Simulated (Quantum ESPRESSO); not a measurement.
# CsI: field gradients at the nuclei

```
CELL_PARAMETERS angstrom
      5.52542     0.00000     0.00000
      0.00000     7.83305     0.00000
      0.00000     0.00000     5.49137
ATOMIC_POSITIONS crystal
  Cs 0.00000 0.00000 0.24182
  Cs 0.50000 0.50000 0.75818
  I  0.00000 0.50000 0.26235
  I  0.50000 0.00000 0.73765
```
Geometry: a computed entry of the Materials Project; it was not checked against measured cells. It is CsI in Pmmn; whether this form has been observed was not checked. Stability against distortions was not tested.

Convention: |Vzz| is the largest principal value, η_Q = (Vxx − Vyy)/Vzz, |C_Q| = |eQVzz/h|. Cores are frozen. Cs had no test against all-electron runs. Spin–orbit coupling is left out, a limit on Cs. Static lattice: thermal averaging is not included.

Quadrupole moments taken as inputs (sizes, barn, from the tables of PySCF and pymatgen): ¹³³Cs 0.00343, ¹²⁷I 0.696.

Task: What do the calculations give at each independent site (field gradients by a PBE PAW density (pw.x of a modified build of Quantum ESPRESSO, JTH datasets) with the all-electron reconstruction of Petrilli and co-workers, 20 Ha, k-mesh 4×3×4 through Γ)?

Result: 
```
site             site symmetry  Vzz (10²¹ V/m²)   η_Q       ∣C_Q∣ (MHz)
---------------  -------------  ---------------  ----  ----------------
Cs (atoms 1, 2)            mm2             0.31  0.62     0.026 (¹³³Cs)
I (atoms 3, 4)             mm2        under 0.2     –  under 3.3 (¹²⁷I)
```
